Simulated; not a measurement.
TiPbO3 (tetragonal-perovskite type, space group P4mm)

```
CELL_PARAMETERS angstrom
      3.83905     0.00000     0.00000
      0.00000     3.83905     0.00000
      0.00000     0.00000     4.78148
ATOMIC_POSITIONS crystal
  Ti 0.50000 0.50000 0.48107
  Pb 0.00000 0.00000 0.04008
  O  0.50000 0.50000 0.84497
  O  0.50000 0.00000 0.36994
  O  0.00000 0.50000 0.36994
```

The slice is a (0 -1 1) plane (indices of the conventional cell) through the point (0.500, 0.500, 0.845) (fractional), spanned by u = [100] and v = [011] in vectors of this cell: u (3.84 Å) and v (6.13 Å, at 90° to u). It covers one period; positions are fractions (u, v).

These are PBE (plane waves to 420 eV, PAW, scalar-relativistic) values and carry that method's errors. k mesh 9×9×7. Near the nuclei the fields are pseudised (PAW); where an atom keeps semicore shells as valence, they peak there. Spin-orbit coupling is left out, though Pb is heavy. TiPbO3 is run without spin polarisation. TiPbO3 was relaxed with its symmetry unable to fall.

### Question
Predict the map of the valence electron density on the slice.

### Answer
```
|@@@@##++--..        ..--++##@@|
|%%##**==--..        ..--==**##|
|**++++--::..        ..::--++++|
|====--::..            ..::--==|
|----::....            ....::--|
|----::....            ....::--|
|----::....            ....::--|
|++==--::....        ....::--==|
|****++--::..        ..::--++**|
|%%%%**++--..        ..--++**%%|
|@@@@##++--::........::--++##@@|
|@@@@%%++--::::....::::--++%%@@|
|@@%%##++----------------++##%%|
|##**++==----========----==++**|
|++====----====++++====----====|
|----::::--==++++++++==--::::--|
|......::--==++++++++==--::....|
|......::::====++++====::::....|
|::......::--========--::......|
|----::::::::::----::::::::::--|
|++++==--::....::::....::--==++|
|%%##**==::............::==**##|
|@@@@##++--..        ..--++##@@|
|@@@@%%++--::        ::--++%%@@|
```
Scale: ten equal steps from -1.48 (start of ' ') to 0.89 (end of '@'), in the order ' .:-=+*#%@'. Values: log₁₀ of the valence density in e/Å³. The map has 15 points along u (two characters each, u = 0 at the left) and 24 along v (v = 0 in the bottom row). The scale is logarithmic, as a density can span decades between atoms and voids.
